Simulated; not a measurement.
Al₂Ru in space group Fddd (No. 70; Al on 16f, Ru on 8b) at seven volumes, the unnamed program at the PBEsol level (PAW), shape and atoms relaxed at each. One row is withheld.

```json
[
 {"V (Å³/atom)": "12.468", "P (GPa)": "20.68"},
 {"V (Å³/atom)": "12.879", "P (GPa)": "12.65"},
 {"V (Å³/atom)": "13.290", "P (GPa)": "5.82"},
 {"V (Å³/atom)": "13.701", "P (GPa)": "0.00"},
 {"V (Å³/atom)": "14.112", "P (GPa)": "-4.95"},
 {"V (Å³/atom)": "14.523", "P (GPa)": "?"},
 {"V (Å³/atom)": "14.935", "P (GPa)": "-12.71"}
]
```

Q: Fit the shown pressures and predict the withheld one.

A: P = (3/2)B₀(x^(7/2) − x^(5/2))[1 + (3/4)(B′ − 4)(x − 1)] with x = (V₀/V)^(2/3). Least squares on the six rows gives V₀ = 13.701 Å³/atom, B₀ = 178 GPa, B′ = 4.39. At V = 14.523, x = 0.9619 and P = -9.13 GPa. The run itself gave -9.15 GPa.

The first step of the workflow began from a Materials Project structure, measured or hypothetical; the Crystallography Open Database copy checked does not list it. Whether it is the stable phase at ambient conditions was not checked. Symmetry was held in the PBEsol relaxation; phonons on a q-mesh show no instability. The run is not spin-polarised.

Potentials: the later of the program's two PAW sets.
